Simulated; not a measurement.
Values for one crystal, relaxed and computed with DFT-r²SCAN with PAW potentials; other levels are named.

```yaml
volume_per_atom: 26.36 Å³
electronic_character: metallic (no gap)
Density of states at the Fermi level: 0.09 states/eV per atom (mean over ±0.08 eV)
Formation energy from the elements (no fitted shifts): -0.60 eV/atom
```

### Question
Which of these materials gives this?
(A) LaSiRu, P4/nmm (La on 2c, Si on 2c, Ru on 2a)
(B) HfC, rock salt
(C) EuZn2Sb2, P-3m1 (Eu on 1a, Zn on 2d, Sb on 2d)
(D) La2PBr2, P-3m1 (La on 2d, P on 1a, Br on 2d)

### Answer
C, EuZn2Sb2, P-3m1 (Eu on 1a, Zn on 2d, Sb on 2d)

The first step of the workflow began from a Materials Project structure, measured or hypothetical; the Crystallography Open Database copy checked does not list it. Its standing as an ambient phase is unchecked. The r²SCAN relaxation kept the symmetry of its start; whether a distortion lowers the energy is not shown. Spin order of the final state: ferromagnetic, the only order run, not a proven ground state. The cell computed holds one magnetic atom, so no antiferromagnetic order was within reach. The 4f shell is in the valence, and the state reached may lie above the lowest one. Other orbital occupations within this spin state were not tried. No Hubbard U is applied. The references are the lowest solids computed at this level, not always the standard phases. Spin–orbit coupling is left out wherever it is not named.

Potentials: the later of the program's two PAW sets.
